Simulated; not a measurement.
# MnO2 as a host for Ca

Level of theory: DFT PBE+U+D3(BJ), scalar-relativistic, plane waves, PAW.

Settings: cutoff 420 eV, Γ-centred mesh 12×12×12 on the computed 3-atom cell, Gaussian smearing of 0.02 eV; U_eff Mn 3.90 eV on the d shells (Löwdin-orthogonalised atomic orbitals); collinear spin from starting moments 3.13 -0.15 -0.15 μB for the host; each changed cell takes a mesh and smearing chosen by its own gap and starts from the host's moments or customary ones, or runs without spin. Cells and atoms are relaxed to the nearest stationary point that keeps the symmetry of their start (forces under 0.02 to 0.04 eV/Å, stress under 0.1 to 0.2 GPa); energies are at zero smearing, without zero-point or thermal terms.

Relaxed host (gap on the mesh 1.61 eV):

```xyz
3
Lattice="1.4560 0.8406 4.5625 -1.4560 0.8406 4.5625 0.0000 -1.6812 4.5625" Properties=species:S:1:pos:R:3 pbc="T T T"
Mn    0.0000    0.0000    0.0000
O     0.0000    0.0000    3.6118
O     0.0000    0.0000   10.0756
```

Cases: (1) 1 Ca in a 1×1×1 repeat of the cell, at (0.500 0.500 0.500) in fractions of that repeat, 2.14 Å from the nearest atom of the relaxed host.

The table gives the energy per Ca taken from Ca metal (negative: uptake is favourable), the mean voltage, the swelling and the final surroundings.

```csv
case,formula,energy per Ca (eV),mean voltage (V),ΔV (%),principal strains (%),nearest host atoms of the first Ca,gap (eV),moment (μB/cell)
1,CaMnO2,-5.49,2.75,+48.3,+15.8 +13.2 +13.2,6 (O) from 2.35 Å,2.24,5.0
```

Each ion keeps what symmetry its start has, so a lower place off a symmetric site can be missed, above all for H.

Voltages count 2 electrons per Ca and hold for the ions inside the host, not for its break-up into other phases.

Relaxed structure of case 1:

```
Mn O Ca
1.0
     1.64806    0.95151    5.28177
    -1.64806    0.95151    5.28177
     0.00000   -1.90302    5.28177
Mn O Ca
1 2 1
Cartesian
  1.6481 0.9515 5.2818
  0.0000 0.0000 4.0208
  0.0000 0.0000 11.8245
  0.0000 0.0000 7.9227
```

The state reached may not be the lowest one. The cell holds one magnetic atom, so it can only be ferromagnetic; an antiferromagnetic order may lie lower. An atom lies near a switch of its D3 coefficient C6 between reference coordination numbers, so the dispersion energy changes steeply there and can make or shift the minimum. In CaMnO2 a bond of the host changes by more than 0.6 Å or the volume by a third: the framework has rearranged or swollen or shrunk strongly, and the figure may no longer describe a topotactic step.

This form of MnO2, the host, isn't the compound's usual structure.

Cost: 2 runs of about 5 core-minutes in all, on Intel Xeon Processor @ 2.50GHz (Skylake/Cascade Lake) (shared hosts).